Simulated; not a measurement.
This input for AcP in the antiNiAs structure was spoiled on purpose:

```yaml
crystal:
  lattice:
    - [4.275330835004, 0.0, 0.0]
    - [-2.137665417502, 3.702545112696, 0.0]
    - [0.0, 0.0, 7.4652882679]
  atoms:
    - { symbol: Ac, position: [0.3333333333333, 0.6666666666667, 0.25] }
    - { symbol: Ac, position: [0.6666666666667, 0.3333333333333, 0.75] }
    - { symbol: P, position: [0.0, 0.0, 0.0] }
    - { symbol: P, position: [0.0, 0.0, 0.5] }
basis:
  ecutwfc: 600
  ecutrho_ratio: 5
kpoints:
  mp_grid: { grid: [0, 8, 4] }
hamiltonian:
  xc: pbesol
scf:
  occupations: { method: gaussian, width: 0.05 }
  max_iter: 75
output:
  forces: true
  stress: true
```

Launched as:
```sh
dft run input.yaml --threads 4 --pin off --max-ram 4096MiB --backend cpu --events-out ev --progress --plain --runs-dir out
```

Task: What is wrong with it?

Result: A k-mesh with a zero. Against the sound input: kpoints.mp_grid.grid: [8, 8, 4] → [0, 8, 4] (the cap on iterations is only a precaution).

What the program printed:

```
Error: invalid value for `kpoints.mp_grid.grid`: each dimension must be in 1..=255
```

The input was refused before any iteration.  The run before the change (PBEsol, 600 eV, 8×8×4 mesh) gave:

```tsv
run	P (GPa)	gap on the mesh (eV)	cell moment (μB)	largest force component (eV/Å)
sound	0.0	metal	–	0.000
```

The cell came from substitution into a structure type; whether the compound takes it is for experiment to say.
